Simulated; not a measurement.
MoN$_{2}$ (R3m), relaxed with PBE+D3(BJ) (plane waves, PAW): a = 2.9827 Å, b = 2.9827 Å, c = 13.3475 Å, α = 90.00°, β = 90.00°, γ = 120.00°.

- ΔH_f (eV/atom) = 0.48
- spin order, net moment (μB/atom) = ferromagnetic; net 0.31

### Question
The same phase is relaxed and computed with PBEsol in the same code. What are the cell and these values now?

### Answer
a = b = 2.9714 Å, c = 13.4643 Å, α = β = 90.00°, γ = 120.00°.

- ΔH_f (eV/atom) = 0.35
- spin order, net moment (μB/atom) = ferromagnetic; net 0.29

Spin orders computed, not proven ground states: MoN2, R3m (Mo on 3a, N on 3a, N on 3a) with PBE+D3(BJ) ferromagnetic; MoN2, R3m (Mo on 3a, N on 3a, N on 3a) with PBEsol ferromagnetic. Typed or built starts, not in the databases checked: MoN2, R3m (Mo on 3a, N on 3a, N on 3a). Weakly bound layers, chains or molecules computed without a dispersion correction, so cells and soft constants are ill determined: MoN2, R3m (Mo on 3a, N on 3a, N on 3a) with PBEsol. All cells were relaxed under the symmetry of their starts (and spin orders); stability against distortions was not tested throughout. Scalar-relativistic: spin–orbit coupling is off unless named, which matters more the heavier the elements.

Potentials: the later of the program's two PAW sets.

The program is a plane-wave DFT code.

Formation energies count from the lowest solids of the elements computed at the same level, not from gases.
